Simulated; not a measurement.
A ZrNi5 cell: a crystal with Ni and Zr atoms exchanged, relaxed.

```yaml
crystal:
  lattice:
    - [6.79785, 0.12545, -0.03153]
    - [-0.12545, -6.77497, -0.00481]
    - [0.03153, -0.00481, -6.74430]
  atoms:
    - { symbol: Zr, position: [0.00354, 0.02934, 0.00049] }
    - { symbol: Ni, position: [0.48244, 0.48154, 0.98282] }
    - { symbol: Zr, position: [0.50302, 0.02252, 0.49308] }
    - { symbol: Ni, position: [0.01210, 0.40496, 0.52542] }
    - { symbol: Ni, position: [0.26605, 0.27223, 0.24166] }
    - { symbol: Ni, position: [0.71480, 0.76779, 0.23858] }
    - { symbol: Ni, position: [0.72484, 0.24515, 0.74804] }
    - { symbol: Ni, position: [0.26823, 0.76937, 0.75890] }
    - { symbol: Ni, position: [0.60174, 0.86646, 0.91063] }
    - { symbol: Ni, position: [0.13652, 0.36723, 0.86093] }
    - { symbol: Zr, position: [0.06980, 0.76230, 0.41450] }
    - { symbol: Ni, position: [0.66783, 0.39121, 0.40092] }
    - { symbol: Ni, position: [0.63466, 0.16348, 0.12037] }
    - { symbol: Ni, position: [0.16883, 0.63537, 0.07073] }
    - { symbol: Ni, position: [0.14588, 0.09638, 0.61415] }
    - { symbol: Ni, position: [0.59268, 0.66323, 0.61134] }
    - { symbol: Ni, position: [0.38692, 0.13507, 0.87439] }
    - { symbol: Zr, position: [0.84776, 0.58798, 0.86038] }
    - { symbol: Ni, position: [0.88404, 0.10199, 0.37037] }
    - { symbol: Ni, position: [0.40031, 0.60515, 0.32442] }
    - { symbol: Ni, position: [0.35577, 0.91996, 0.15297] }
    - { symbol: Ni, position: [0.92473, 0.39165, 0.16871] }
    - { symbol: Ni, position: [0.84475, 0.91697, 0.66529] }
    - { symbol: Ni, position: [0.37468, 0.38329, 0.60703] }
```

The calculation used DFT PBE, scalar-relativistic, plane waves, PAW.

Cutoff 420 eV; k points 2×2×3 on the computed 24-atom cell (Γ-centred); Gaussian smearing, width 0.10 eV; collinear spin from starting moments 0 0 0 0 0.33 0.33 0.33 0.33 0 0 0 0 0 0 0 0 0 0 0 0 0 0 0 0 μB.

**Question.** Describe its local order.

**Answer.** Counting as bonded all pairs within 1.3 times the summed covalent radii:

```
atom → neighbour mean count mean length (Å) spread (Å)
         Ni → Ni        9.70             2.61        0.24
         Ni → Zr        2.90             2.89        0.36
         Zr → Ni       14.50             2.89        0.36
         Zr → Zr        4.00             3.82        0.43
```

Angles between all pairs of such bonds at an atom (mean ± spread): 96 ± 34° at Ni, 94 ± 36° at Zr.

**Question.** Does it have a gap?

**Answer.** It has no gap on the mesh. One magnetic start was tried.


The relaxation stopped before its thresholds.

The k mesh is coarse.

Cost: 2 runs of about 49 core-minutes in all (earlier runs that led there not counted), on Intel Xeon 6975P-C (Granite Rapids) (shared hosts).